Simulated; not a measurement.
ZrS$_{2}$ (anatase, I4_1/amd) under volume change, plane-wave PAW PBE, shape and atoms relaxed at each volume.

| V (Å³/atom) | E − E(relaxed) (meV/atom) | P (GPa) | gap on the k-mesh (eV) |
|---|---|---|---|
| 22.131 | 28.4 | 4.55 | 0.11 |
| 22.861 | 11.9 | 2.77 | 0.20 |
| 23.590 | 2.8 | 1.27 | 0.30 |
| 24.320 | 0.0 | 0.00 | 0.42 |
| 25.049 | 2.5 | -1.13 | 0.55 |
| 25.779 | 9.8 | -2.11 | 0.69 |
| 26.509 | 21.6 | -3.09 | 0.83 |

Problem. What does a third-order Birch–Murnaghan fit give for V₀, B₀ and B′?

Solution. V₀ = 24.32 Å³/atom, B₀ = 40.9 GPa, B′ = 3.4.

Problem. How does the gap respond to pressure near equilibrium?

Solution. dE_g/d ln V ≈ 4.0 eV, so dE_g/dP = −(dE_g/d ln V)/B₀ ≈ -99 meV/GPa (for the gap sampled on this mesh).

The cell is a constructed one: a structure type filled with these elements; neither database checked (COD, Materials Project) lists it. Its standing as an ambient phase is unchecked. Symmetry was held in the PBE relaxation; whether a distortion lowers the energy is not shown. No spin polarisation was allowed. Scalar-relativistic: spin–orbit coupling is off unless named, which matters more the heavier the elements.

Potentials: the later of the program's two PAW sets.
